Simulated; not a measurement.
Here is the system:

Si:
```
CELL_PARAMETERS angstrom
     -3.30153     3.30153     3.30153
      3.30153    -3.30153     3.30153
      3.30153     3.30153    -3.30153
ATOMIC_POSITIONS crystal
  Si 0.20430 0.20430 0.20430
  Si 0.50000 0.00000 0.29570
  Si 0.29570 0.50000 0.00000
  Si 0.00000 0.29570 0.50000
  Si 0.79570 0.79570 0.79570
  Si 0.50000 0.00000 0.70430
  Si 0.70430 0.50000 0.00000
  Si 0.00000 0.70430 0.50000
```

This is the PBEsol-relaxed structure.

All from PBEsol in a plane-wave PAW code, unless another level is named. Give the zero-point energy.

55.5 meV/atom.

And the Hill bulk and shear moduli?

90.2 and 60.7 GPa.

Space group Ia-3. The workflow started from an entry of the Crystallography Open Database (COD), which files this formula under 3 space groups. It is not the phase usual at ambient conditions (space group No. 227). The cell was relaxed with PBEsol under the symmetry of its start; its stability against distortions is not shown here. As this level gives no gap, shear constants depend on the k-mesh and smearing (Fermi–Dirac, 0.1 eV here).

Potentials: the earlier of the program's two PAW sets. The files were generated under PBE; for other functionals the program regenerates the frozen cores, and for LDA and PBEsol the local potential too.
